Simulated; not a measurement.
CrCuO2 (delafossite type, space group R-3m)

```xyz
4
Lattice="1.4821 0.8557 5.6402 -1.4821 0.8557 5.6402 0.0000 -1.7114 5.6402" Properties=species:S:1:pos:R:3 pbc="T T T"
Cu     0.0000     0.0000     0.0000
Cr     0.0000     0.0000     8.4603
O      0.0000     0.0000     1.8295
O      0.0000     0.0000    15.0912
```

Scan: atom 3 (O, nearest neighbour Cu at 1.829 Å; its periodic images, 3.0 Å or more away, move with it) is displaced along Cartesian [111], direction (0.577, 0.577, 0.577) in Cartesian axes, by s. The other atoms stay.

Level of theory: PBEsol (plane waves to 420 eV, PAW, scalar-relativistic). k mesh 10×10×10 (Γ-centred), Fermi-Dirac smearing 0.05 eV. Energies are smeared free energies. Stress and pressure are positive under compression. F∥ is the force on the atom along that direction. CrCuO2 is run spin-polarised and with no Hubbard U. CrCuO2 was relaxed with its symmetry unable to fall. Relaxed CrCuO2 ends ferromagnetic. The PAW data are the program's earlier set. The magnetic order is the one the run started from; other orders were not tried. ΔE is measured from the undisplaced structure.

```tsv
s (Å)	ΔE (eV/cell)	moment (μB/cell)	P (GPa)	F∥ (eV/Å)
-0.370	0.853	3.00	5.4	4.081
-0.296	0.571	3.00	3.3	3.527
-0.222	0.335	3.00	1.7	2.833
-0.148	0.155	3.00	0.5	2.010
-0.074	0.040	3.00	-0.1	1.065
0.000	0.000	3.00	0.0	0.000
0.074	0.043	3.00	0.9	-1.185
0.148	0.178	3.00	2.5	-2.490
0.222	0.414	3.00	5.1	-3.909
0.296	0.759	3.00	8.6	-5.428
0.370	1.219	3.00	13.0	-7.011
```

Read from the data:

| Quantity | Value |
|---|---|
| Energy at s = 0.370 Å | 1219 meV/cell |
| Force along the line at s = -0.370 Å | 4.08 eV/Å |
| Symmetry of the curve | not even: the positive side lies higher at ±0.370 Å |
| Shape of the curve | a single well with its minimum at or next to zero displacement |
| Force constant k = d²E/ds² at s = 0 (finite differences) | 15.2 eV/Å² |
| Harmonic estimate at the end of the scan | ½ks² = 1040 meV/cell against the computed 1219 meV/cell, so the well is stiffer than harmonic there |

(A displaced cell: forces are minus the slopes of the energy, force constants its curvatures, and phonons follow from these.)
